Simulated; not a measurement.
**Formation energy of zincblende-structured AcAs**

The computed numbers are results of PBE, scalar-relativistic (no spin polarisation) in a plane-wave PAW code at 600 eV, 8×8×8 k-mesh, Gaussian smearing of 0.05 eV. The datasets are the program's generated set soft_2.

This is a trial structure made by placing the elements on a prototype's sites, so it needn't be the stable form.

It takes space group F-43m (No. 216, cubic). The conventional cell has a = 7.053 Å, b = 7.053 Å, c = 7.053 Å, α = 90.00°, β = 90.00°, γ = 90.00°. Ac (site symmetry -43m) has 4 As at 3.05 Å as nearest neighbours. Around As (site symmetry -43m) lie 4 Ac at 3.05 Å. (Shells end 15 % past the nearest neighbour.)

The elements were computed in their standard states with the same datasets, cutoff and functional (metals past bismuth relaxed, though not below 94.5 % of their measured volumes, the rest of the way estimated from pressure and bulk modulus). Absolute energies hang on the potentials; compare differences alone.

Energy of the relaxed cell (2 atoms, smearing extrapolated to zero): -20892.796 eV. Elements, in eV/atom: Ac -16034.583, As -4856.137.

**Question.** What is the formation energy?

**Answer.** [-20892.796 − (1 × -16034.583 + 1 × -4856.137)] / 2 = -1.04 eV/atom, or -100 kJ per mole of atoms.

The value is for 0 K, without zero-point energy. A negative value shows stability against the elements alone, not against other compounds or structures.

Bader charges against formal ones: Ac +1.72 (+3), As −1.72 (−3). The cations give up 57 % of the formal charge; Bader charges stay under formal ones because the anions' density reaches into the cations' basins, the more so the higher the formal charge and the softer the anion.

Formal charges Ac³⁺, As³⁻ balance and leave closed shells on every ion, so a band insulator is expected, and the gap is 1.09 eV.

Kohn–Sham gaps of semilocal functionals lie under measured ones, often by a third or more. For elements this heavy, spin–orbit coupling would shift levels and gaps; it isn't included here.

Cost: 8 of the runs behind this (PBE single point; inputs of 2 atoms) needed 2.6 to 24 s of wall time each (median 3.2 s), on 2 threads of Arm Neoverse V1. Launch command: `dft run input.yaml --threads 2 --pin off --max-ram 3072MiB --backend cpu --events-out ev --progress --plain --runs-dir out`. The hosts were shared, so the times are rough. The program was a development build.
